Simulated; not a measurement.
Input:

SnTe:
```xyz
2
Lattice="0.0000 3.2047 3.2047 3.2047 0.0000 3.2047 3.2047 3.2047 0.0000" Properties=species:S:1:pos:R:3 pbc="T T T"
Te     3.2047     3.2047     3.2047
Sn     0.0000     0.0000     0.0000
```

This is the PBE-relaxed structure.

### Question
All from the unnamed program at the PBE level (PAW), unless another level is named. Predict the formation energy from the elements (no fitted shifts).

### Answer
-0.29 eV/atom.

### Question
Give the Z2 indices of the occupied bands with spin–orbit coupling.

### Answer
0;(000).

### Question
And the valence-band maximum?

### Answer
at L.

Space group Fm-3m (rock salt). The cell was relaxed with PBE under the symmetry of its start. At this level the phase is dynamically unstable (imaginary phonons). The references are the lowest solids computed at this level, not always the standard phases. Scalar-relativistic: spin–orbit coupling is off unless named, which matters more the heavier the elements.

Potentials: the later of the program's two PAW sets.
